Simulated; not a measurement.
**HfSO, first-principles data**

HfSO:
```yaml
crystal:
  lattice:
    - [5.68103, 0.00000, 0.00000]
    - [0.00000, 5.68103, 0.00000]
    - [0.00000, 0.00000, 5.68103]
  atoms:
    - { symbol: Hf, position: [0.67994, 0.82006, 0.17994] }
    - { symbol: Hf, position: [0.82006, 0.17994, 0.67994] }
    - { symbol: Hf, position: [0.17994, 0.67994, 0.82006] }
    - { symbol: Hf, position: [0.32006, 0.32006, 0.32006] }
    - { symbol: S, position: [0.91880, 0.41880, 0.08120] }
    - { symbol: S, position: [0.58120, 0.58120, 0.58120] }
    - { symbol: S, position: [0.41880, 0.08120, 0.91880] }
    - { symbol: S, position: [0.08120, 0.91880, 0.41880] }
    - { symbol: O, position: [0.40480, 0.59520, 0.09520] }
    - { symbol: O, position: [0.09520, 0.40480, 0.59520] }
    - { symbol: O, position: [0.90480, 0.90480, 0.90480] }
    - { symbol: O, position: [0.59520, 0.09520, 0.40480] }
```

Space group P2_13 (No. 198); conventional cell a = b = c = 5.6810 Å, α = β = γ = 90.00°.

Method: DFT-r²SCAN with PAW potentials. Geometry: relaxed at this level of theory. Other levels are named where they apply.

### Cell and energy

```
Property                                                       Value
-----------------------------------------------------  -------------
Volume per atom                                             15.28 Å³
Density                                                   8.21 g/cm³
Formation energy from the elements (no fitted shifts)  -2.79 eV/atom
```

### Electronic structure

```
Item                                                                                              Result
----------------------------------------  --------------------------------------------------------------
Band gap                                                                              3.29 eV (indirect)
Valence-band maximum                                                                                at Γ
Conduction-band minimum                   on the Γ–R line, 80 % of the way from Γ (8 equivalent valleys)
Smallest direct gap on the standard path                                                         4.00 eV
Electron effective mass                                           0.88, 0.97, 0.97 mₑ (principal values)
HSE06 gap on the r²SCAN cell                                                                     4.01 eV
Gap with spin–orbit coupling                                                                     3.18 eV
```

### Mechanics

```
Quantity                              Value
----------------------------------  -------
Bulk modulus (Birch–Murnaghan fit)  151 GPa
Pressure derivative B′                  4.5
```

### Charges

```
Property                              Value
-------------  ----------------------------
Bader charges  Hf +2.52, S -1.20, O -1.33 e
```

The first step of the workflow began from a Materials Project structure, measured or hypothetical; the Crystallography Open Database copy checked does not list it. Its standing as an ambient phase is unchecked. The r²SCAN relaxation kept the symmetry of its start; whether a distortion lowers the energy is not shown. The run is not spin-polarised. The references are the lowest solids computed at this level, not always the standard phases (solids in place of the gases). Scalar-relativistic: spin–orbit coupling is off unless named, which matters more the heavier the elements.

Potentials: the earlier of the program's two PAW sets.
